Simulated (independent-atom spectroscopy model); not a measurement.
## X-ray reflectivity of LiNbO₃ / InP

Simulated: specular X-ray reflectivity by Parratt recursion with Névot-Croce roughness and Henke factors; no beam divergence or background; θ is the grazing angle of incidence, not 2θ. Photon energy 8047.8 eV; layers from the top.

| layer | density (g/cm³) | thickness (nm) | roughness of its top (nm) |
| --- | --- | --- | --- |
| LiNbO₃ | 4.36 | 46.6 | 0.51 |
| InP | 4.81 | substrate | 0.52 |

| θ (°) | log₁₀ R |
| --- | --- |
| 0.07 | -0.01 |
| 0.09 | -0.01 |
| 0.11 | -0.01 |
| 0.13 | -0.02 |
| 0.15 | -0.02 |
| 0.17 | -0.02 |
| 0.19 | -0.03 |
| 0.21 | -0.03 |
| 0.23 | -0.04 |
| 0.25 | -0.06 |
| 0.27 | -0.08 |
| 0.29 | -0.22 |
| 0.31 | -0.57 |
| 0.33 | -0.99 |
| 0.35 | -1.04 |
| 0.37 | -1.29 |
| 0.39 | -1.47 |
| 0.41 | -1.49 |
| 0.43 | -1.66 |
| 0.45 | -1.85 |
| 0.47 | -1.86 |
| 0.49 | -1.92 |
| 0.51 | -2.09 |
| 0.53 | -2.21 |
| 0.55 | -2.20 |
| 0.57 | -2.25 |
| 0.59 | -2.41 |
| 0.61 | -2.52 |
| 0.63 | -2.51 |
| 0.65 | -2.53 |
| 0.67 | -2.66 |
| 0.69 | -2.79 |
| 0.71 | -2.79 |
| 0.73 | -2.78 |
| 0.75 | -2.88 |
| 0.77 | -3.01 |
| 0.79 | -3.05 |
| 0.81 | -3.02 |
| 0.83 | -3.07 |
| 0.85 | -3.20 |
| 0.87 | -3.28 |
| 0.89 | -3.26 |
| 0.91 | -3.26 |
| 0.93 | -3.35 |
| 0.95 | -3.48 |
| 0.97 | -3.49 |
| 0.99 | -3.46 |
| 1.01 | -3.50 |
| 1.03 | -3.63 |
| 1.05 | -3.71 |

The reflectivity stays below one half from 0.31° on. Away from its ends the grid shows 3 minima deeper than 0.02 in log₁₀ R, and log₁₀ R is -3.7 at 1.05°.
